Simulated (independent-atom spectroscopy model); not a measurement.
# X-ray reflectivity of PbS / SrTiO₃

Model calculation of the specular X-ray reflectivity by Parratt recursion with Névot-Croce roughness and Henke factors; no beam divergence or background; θ is the grazing angle of incidence, not 2θ. Photon energy 8047.8 eV; layers from the top.

```
 layer  density (g/cm³)  thickness (nm)  roughness of its top (nm)
   PbS             7.29            4.96                       0.91
SrTiO₃             5.12       substrate                       0.22
```

(θ (°), log₁₀ R): (0.100, -0.03), (0.150, -0.04), (0.200, -0.06), (0.250, -0.09), (0.300, -0.18), (0.350, -0.73), (0.400, -1.06), (0.450, -1.32), (0.500, -1.54), (0.550, -1.76), (0.600, -1.98), (0.650, -2.21), (0.700, -2.45), (0.750, -2.70), (0.800, -2.97), (0.850, -3.27), (0.900, -3.58), (0.950, -3.89), (1.000, -4.12), (1.050, -4.21), (1.100, -4.21), (1.150, -4.18), (1.200, -4.18), (1.250, -4.20), (1.300, -4.25), (1.350, -4.32), (1.400, -4.43), (1.450, -4.56), (1.500, -4.71), (1.550, -4.89), (1.600, -5.10), (1.650, -5.34), (1.700, -5.60), (1.750, -5.85), (1.800, -6.01), (1.850, -6.04), (1.900, -5.99), (1.950, -5.92), (2.000, -5.88), (2.050, -5.86), (2.100, -5.87), (2.150, -5.89), (2.200, -5.93), (2.250, -5.98), (2.300, -6.04), (2.350, -6.11), (2.400, -6.17), (2.450, -6.24), (2.500, -6.30), (2.550, -6.35)

The reflectivity stays below one half from 0.35° on. Away from its ends the grid shows 2 minima deeper than 0.02 in log₁₀ R, and log₁₀ R is -6.4 at 2.55°.
